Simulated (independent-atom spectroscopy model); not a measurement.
X-ray reflectivity of GaP / LiNbO₃ / Sn / ZnO / Al₂O₃

Calculated: specular X-ray reflectivity by Parratt recursion with Névot-Croce roughness and Henke factors; no beam divergence or background; θ is the grazing angle of incidence, not 2θ. Photon energy 8047.8 eV; layers from the top.

| layer | density (g/cm³) | thickness (nm) | roughness of its top (nm) |
| --- | --- | --- | --- |
| GaP | 3.91 | 14.3 | 0.49 |
| LiNbO₃ | 4.62 | 1.66 | 0.5 |
| Sn | 6.54 | 3.57 | 0.24 |
| ZnO | 4.81 | 3.07 | 0.3 |
| Al₂O₃ | 3.95 | substrate | 0.12 |

(θ (°), log₁₀ R): (0.090, -0.01), (0.130, -0.01), (0.170, -0.02), (0.210, -0.03), (0.250, -0.05), (0.290, -0.25), (0.330, -1.90), (0.370, -1.27), (0.410, -1.10), (0.450, -1.36), (0.490, -2.03), (0.530, -4.32), (0.570, -2.34), (0.610, -2.08), (0.650, -2.15), (0.690, -2.46), (0.730, -3.12), (0.770, -4.48), (0.810, -3.21), (0.850, -2.91), (0.890, -2.92), (0.930, -3.18), (0.970, -3.77), (1.010, -4.31), (1.050, -3.75), (1.090, -3.57), (1.130, -3.70), (1.170, -4.07), (1.210, -4.33), (1.250, -4.10), (1.290, -4.02), (1.330, -4.22), (1.370, -4.75), (1.410, -4.71), (1.450, -4.29), (1.490, -4.19), (1.530, -4.40), (1.570, -5.11), (1.610, -5.59), (1.650, -4.63), (1.690, -4.39), (1.730, -4.44), (1.770, -4.80), (1.810, -5.83), (1.850, -5.57), (1.890, -4.90), (1.930, -4.73), (1.970, -4.79), (2.010, -5.08), (2.050, -5.71), (2.090, -6.87), (2.130, -5.61), (2.170, -5.24), (2.210, -5.14), (2.250, -5.25), (2.290, -5.61), (2.330, -6.49), (2.370, -6.49), (2.410, -5.85), (2.450, -5.71)

The reflectivity stays below one half from 0.33° on. Away from its ends the grid shows 10 minima deeper than 0.02 in log₁₀ R, and log₁₀ R is -5.7 at 2.45°.
